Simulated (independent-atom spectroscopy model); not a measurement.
**X-ray reflectivity of ZnSe / NbN / TiN / Ru / SiC**

Simulated: specular X-ray reflectivity by Parratt recursion with Névot-Croce roughness and Henke factors; no beam divergence or background; θ is the grazing angle of incidence, not 2θ. Photon energy 6930.3 eV; layers from the top.

```tsv
layer	density (g/cm³)	thickness (nm)	roughness of its top (nm)
ZnSe	4.61	3.44	0.61
NbN	8.25	23.7	0.65
TiN	4.65	7.36	0.67
Ru	11.43	8.47	0.9
SiC	3.21	substrate	0.39
```

(θ (°), log₁₀ R): (0.080, -0.01), (0.110, -0.01), (0.140, -0.02), (0.170, -0.02), (0.200, -0.02), (0.230, -0.03), (0.260, -0.03), (0.290, -0.04), (0.320, -0.05), (0.350, -0.06), (0.380, -0.08), (0.410, -0.12), (0.440, -0.22), (0.470, -0.37), (0.500, -1.45), (0.530, -0.77), (0.560, -0.77), (0.590, -1.62), (0.620, -1.29), (0.650, -1.34), (0.680, -2.28), (0.710, -2.59), (0.740, -2.47), (0.770, -3.22), (0.800, -2.94), (0.830, -3.03), (0.860, -3.20), (0.890, -3.27), (0.920, -3.33), (0.950, -2.57), (0.980, -2.33), (1.010, -2.50), (1.040, -2.69), (1.070, -2.36), (1.100, -2.26), (1.130, -2.56), (1.160, -3.52), (1.190, -3.17), (1.220, -2.94), (1.250, -3.43)

The reflectivity stays below one half from 0.47° on. Away from its ends the grid shows 7 minima deeper than 0.02 in log₁₀ R, and log₁₀ R is -3.4 at 1.25°. Above the critical angle this step would barely resolve the fastest fringes.
